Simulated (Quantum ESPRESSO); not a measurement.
```
CELL_PARAMETERS angstrom
      5.67331     0.00000     0.00000
      0.00000     4.39002     0.00000
     -0.02067     0.00000     6.34948
ATOMIC_POSITIONS crystal
  Li 0.74890 0.50000 0.25050
  Li 0.74670 0.50000 0.75190
  H  0.39120 0.67640 0.00020
  H  0.39120 0.32360 0.00020
  H  0.09980 0.67690 0.51050
  H  0.09980 0.32310 0.51050
  I  0.99960 0.00000 0.00120
  I  0.49810 0.00000 0.50010
  O  0.50030 0.50000 0.00010
  O  0.99130 0.50000 0.50790
```
The geometry is a computed Materials Project entry, not a measured one. It is LiH2IO in Pm; whether this form has been observed was not checked. Stability against distortions was not tested. Forces on the atoms reach 0.16 eV/Å at this level.

A lattice sum over point charges, one formal value an element (Li +1, H +1, I -1, O -2), with no Sternheimer factor, costs far less than a self-consistent run. Taken along the main axis of each site's self-consistent tensor, it gives:

```
site             V along that axis, point charges (a.u.)
---------------  ---------------------------------------
Li1 (atom 1)                                      -0.055
Li2 (atom 2)                                      -0.059
H1 (atoms 3, 4)                                   -0.570
H2 (atoms 5, 6)                                   -0.570
I1 (atom 7)                                       -0.007
I2 (atom 8)                                       -0.007
O1 (atom 9)                                       -0.283
O2 (atom 10)                                      -0.281
```

Question: How do the values of the PAW reconstruction of the field gradient on a scalar-relativistic PBE ground state (a modified build of Quantum ESPRESSO, JTH datasets) compare?

Answer: 
```json
[
 {"site": "Li1", "Vzz, PAW (a.u.)": "-0.021", "PAW over point charges": "0.4"},
 {"site": "Li2", "Vzz, PAW (a.u.)": "-0.024", "PAW over point charges": "0.4"},
 {"site": "H1", "Vzz, PAW (a.u.)": "0.355", "PAW over point charges": "-0.6"},
 {"site": "H2", "Vzz, PAW (a.u.)": "0.357", "PAW over point charges": "-0.6"},
 {"site": "I1", "Vzz, PAW (a.u.)": "-0.932", "PAW over point charges": "130"},
 {"site": "I2", "Vzz, PAW (a.u.)": "-0.896", "PAW over point charges": "130"},
 {"site": "O1", "Vzz, PAW (a.u.)": "-1.444", "PAW over point charges": "5.1"},
 {"site": "O2", "Vzz, PAW (a.u.)": "-1.441", "PAW over point charges": "5.1"}
]
```
Along that axis the sign differs on H1, H2.  Cores are frozen. Against all-electron runs on small test molecules, this scheme's |Vzz| missed by +6 % on Li, −3 to +1 % on H, −2 to +6 % on O. I had no test against all-electron runs. Spin–orbit coupling is left out, a limit on I.
